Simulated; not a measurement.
Cr:
```
Cr
1.0
    2.83247     0.00000     0.00000
    0.00000     2.83247     0.00000
    0.00000     0.00000     2.83247
Cr
2
Cartesian
  0.00000   0.00000   0.00000
  1.41624   1.41624   1.41624
```
The run started spin-polarised and ended antiferromagnetic, with opposite moments on the two Cr atoms.

Relaxed with PBE+D3(BJ). Special points in fractions of this cell's reciprocal vectors: Γ (0.000, 0.000, 0.000); X (0.000, 0.500, 0.000); M (0.500, 0.500, 0.000); R (0.500, 0.500, 0.500).

Problem. List the band energies nearest the Fermi level at these points for DFT-PBE+D3(BJ) with PAW potentials.

Solution. In eV from the Fermi level; about four levels below and three above (degenerate sets whole), none deeper than 8.9 eV; points with the same levels are listed once.

```
k                                  below                     above
---  -----------------------------------  ------------------------
Γ ↑        -4.38 -4.38 -0.89 -0.89 -0.89  1.28 1.28 2.68 2.68 2.68
X ↑              -2.06 -1.51 -0.71 -0.71            0.06 0.06 0.37
M ↑              -4.54 -4.43 -2.47 -2.47            1.17 1.17 1.20
R ↑  -2.57 -2.57 -2.57 -2.05 -2.05 -2.05       1.36 1.36 2.03 2.03
```

Space group Im-3m (bcc (W type)). The cell was relaxed with PBE+D3(BJ) under the symmetry of its start, as lowered by the spin order. Spin order of the final state: antiferromagnetic, chosen from 4 collinear starts compared on coarse meshes (ties went to the first, and starts can fall back to one state), not a proven ground state. Textbook magnetic order: a spin-density-wave antiferromagnet. The pairwise dispersion correction was not fitted to metals. Point labels and valley counts follow the cell and symmetry of the run, lower than the named group.

Potentials: the later of the program's two PAW sets.
